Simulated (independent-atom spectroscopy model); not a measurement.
Calculated for a thin film: kinematic factor at the mean atomic weight, Rutherford cross section in the laboratory frame with L'Ecuyer screening, area = atoms × cross section. Energy loss, isotope splitting and nuclear resonances are left out, resolution is ideal, and atoms about as light as the ion give no peak. Conditions: 1.5 MeV ⁴He ions, scattering angle 150°.

Problem. Which composition gives this spectrum?

| energy (keV) | relative intensity |
| --- | --- |
| 1352 | 100.0 |
| 1394 | 90.5 |

In this model the signal per atom, relative to the largest, is 0.553 for the peak at 1352, 1.00 for the peak at 1394.

A. Nd₂Tl
B. NdTl₃
C. Nd₃Tl₅
D. Nd₃Tl

Solution. A. Assignments: 1352 Nd, 1394 Tl. Intensity over signal per atom gives Nd 100.0/0.553 ≈ 180, Tl 90.5/1.00 ≈ 90, in the ratio 2 : 1.
